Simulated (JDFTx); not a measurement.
NbRu(100) slab cut from bulk NbRu (space group P4/mmm, indices of the conventional cell, lattice of the Materials Project entry mp-432, not re-optimised): 5 atoms in 5 planes, a 1x1 cell of 10.46 Å² (|a| = 3.053, |b| = 3.425 Å), 5.8 Å between the outermost planes, Nb outermost, slab composition Nb3Ru2, cell height 22.1 Å, 8×6×1 k mesh, Fermi smearing 0.01 Ha, no spin polarisation. Whether this polymorph is the ambient one wasn't checked. Neither spin polarisation nor a larger cell was tried.

Profiles through the double layer of this slab, charged, in CANDLE, acetonitrile, 1 M KF; PBE, GBRV ultrasoft potentials, plane waves to 20/100 Ha, a modified build of JDFTx. z is the height above the outermost atoms, φ the plane-averaged electrostatic potential energy of an electron (zero in the bulk liquid), ρ_b the bound charge of solvent and ions, s the cavity shape function (0 in the solid, 1 in the liquid).

```tsv
z (Å)	n (e/Å³)	s	φ (eV)	ρ_b (10⁻³ e/Å³)
1.00	0.1169	0.00	-2.717	-0.03
1.46	0.0341	0.00	-2.081	-1.44
1.92	0.0113	0.01	-0.841	-9.13
2.38	0.0036	0.06	-0.319	-5.98
2.84	0.0011	0.19	-0.180	-0.99
3.30	0.0003	0.33	-0.120	-0.33
3.76	0.0001	0.47	-0.086	-0.23
4.22	0.0000	0.60	-0.063	-0.16
4.68	0.0000	0.74	-0.048	-0.11
5.14	0.0000	0.88	-0.037	-0.08
5.60	0.0000	0.98	-0.030	-0.05
6.06	0.0000	1.00	-0.024	-0.03
6.52	0.0000	1.00	-0.019	-0.02
6.98	0.0000	1.00	-0.016	-0.02
7.45	0.0000	1.00	-0.013	-0.02
7.91	0.0000	1.00	-0.010	-0.01
```

Question: Is the electrode positively or negatively charged, and roughly by how much?

Answer: Positively: σ = 13.8 μC/cm² per face. The liquid's bound charge is of the opposite sign overall, and far from the surface φ decays with the screening length (2.1 Å).
